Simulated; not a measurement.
YGe2N4:
```
CELL_PARAMETERS angstrom
      3.23190     0.00000     0.00000
     -1.61595     2.79891     0.00000
      0.00000     0.00000    41.00000
ATOMIC_POSITIONS crystal
  N  0.33333 0.66667 0.40786
  Ge 0.66667 0.33333 0.42186
  N  0.66667 0.33333 0.46720
  Y  0.00000 0.00000 0.50000
  N  0.33333 0.66667 0.53280
  Ge 0.33333 0.66667 0.57814
  N  0.66667 0.33333 0.59214
```
The run is spin-polarised; directions of the spins, atom by atom: 0 0 ↑ 0 ↑ 0 0.
Free-standing layer in the xy plane with vacuum along z and no interaction between images.

In-plane strain on the PBE-relaxed layer, atoms relaxed; the unnamed program at the PBE level (PAW). Strained cells keep their symmetry and size, so buckling under compression is not allowed; words on stability below refer to the unstrained layer.

```csv
strain x / y (%),ΔE (meV/atom),tension xx (N/m),tension yy (N/m),thickness (Å),work function (eV)
-2 / -2,8.8,-6.38,-6.38,7.67,6.97
-1 / 0,?,?,?,?,?
0 / 0,0.0,0.01,0.01,7.56,6.76
1 / 0,?,?,?,?,?
2 / 2,9.8,5.80,5.80,7.46,6.63
```

What belongs in the gaps?


- 1 / 0, ΔE (meV/atom): 1.0
- 1 / 0, tension xx (N/m): 2.46
- 1 / 0, tension yy (N/m): 0.66
- 1 / 0, thickness (Å): 7.53
- 1 / 0, work function (eV): 6.73
- -1 / 0, ΔE (meV/atom): 0.9
- -1 / 0, tension xx (N/m): -1.86
- -1 / 0, tension yy (N/m): -0.28
- -1 / 0, thickness (Å): 7.59
- -1 / 0, work function (eV): 6.87

Space group P-3m1 (MA2Z4 (octahedral core, outer Z over the far inner Z)-type). The layer was typed in or built on a layer type; whether it exists free-standing was not checked. The PBE relaxation kept the symmetry of its start; whether a distortion lowers the energy is not shown. Magnetic state: ferromagnetic, the only order run, not a proven ground state. The moment sits mainly on the two inner N atoms (about 0.36 μB each); opposite moments on them were not tried. It shrinks under compression, and the layer at -2 / -2 is non-magnetic, so the strain series also holds a change of magnetic state. No Hubbard U is applied. Spin–orbit coupling is left out wherever it is not named.

Potentials: the later of the program's two PAW sets.
